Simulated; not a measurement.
## Is this Al3Ru4 stable against decomposition?

Level of theory: DFT PBE, scalar-relativistic, plane waves, PAW. All cells share a 420 eV cutoff and Γ-centred k meshes spaced about 0.3 Å⁻¹ or finer (0.25 for metals, 2π included). No spin polarisation.

Energies over the elements count from the elements' standard structures at the same level, with no fitted energy shifts.

Temperature and zero-point effects are left out. The k mesh leaves some 4 meV/atom of noise in the energy of each metallic cell.

The competitors are the elements and 6 reference phases of this chemical system (from databases or known types: Al13Ru4, Al2Ru, Al3Ru, Al3Ru2, Al6Ru, AlRu), relaxed at the same level; other known phases may be missing.

The candidate was reached from: a cell proposed by chemical analogy.

```cif
data_structure
_symmetry_space_group_name_H-M 'P 1'
_symmetry_Int_Tables_number 1
_cell_length_a 10.9556
_cell_length_b 10.9556
_cell_length_c 10.9556
_cell_angle_alpha 164.387
_cell_angle_beta 164.387
_cell_angle_gamma 22.149
_cell_volume 95.23
loop_
_atom_site_label
_atom_site_type_symbol
_atom_site_fract_x
_atom_site_fract_y
_atom_site_fract_z
_atom_site_occupancy
Al1 Al 0.00000 0.00000 0.00000 1
Al2 Al 0.13685 0.13685 0.00000 1
Al3 Al 0.86315 0.86315 0.00000 1
Ru1 Ru 0.57025 0.57025 0.00000 1
Ru2 Ru 0.42975 0.42975 0.00000 1
Ru3 Ru 0.71292 0.71292 0.00000 1
Ru4 Ru 0.28708 0.28708 0.00000 1
```

The lowest competing mixture at this composition:

```csv
phase,space group,source,share of atoms,ΔE_f (eV/atom)
Ru,-,element,0.1429,0.000
AlRu,Pm-3m (No. 221),Materials Project,0.8571,-0.638
```

**Question.** What are the hull's energy here, the candidate's formation energy and its margin?

**Answer.** The hull lies at -0.547 eV/atom, the weighted sum of the last column. The candidate has -0.521 eV/atom, which is 26 meV/atom above it. The candidate matches no cell in the subsets of the Crystallography Open Database and the Materials Project at hand. Such a margin is small enough for a metastable phase. Phonons aren't part of this comparison.
